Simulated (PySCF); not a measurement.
# Data sheet of C2H10AlN (SMILES N.[CH3][AlH][CH3])

**Molecular properties.** Dipole moment: 5.08 D (B3LYP/def2-TZVP, PySCF) [1]. Dipole moment: 5.01 D (PBE/def2-TZVP, PySCF) [1]. Highest occupied level: -6.69 eV (B3LYP/def2-TZVP, PySCF) [1]. Highest occupied level: -5.64 eV (PBE/def2-TZVP, PySCF) [1]. Mean static polarisability: 64.7 bohr³ (B3LYP/def2-TZVP, PySCF) [1]. Mean static polarisability: 67.2 bohr³ (PBE/def2-TZVP, PySCF) [1]. Orbital gap: 6.18 eV (B3LYP/def2-TZVP, PySCF) [1]. Orbital gap: 4.67 eV (PBE/def2-TZVP, PySCF) [1].

[1] gas phase, geometry B3LYP-D3(BJ)/def2-SVP.

Each value carries the errors of the level beside it; levels differ from row to row.
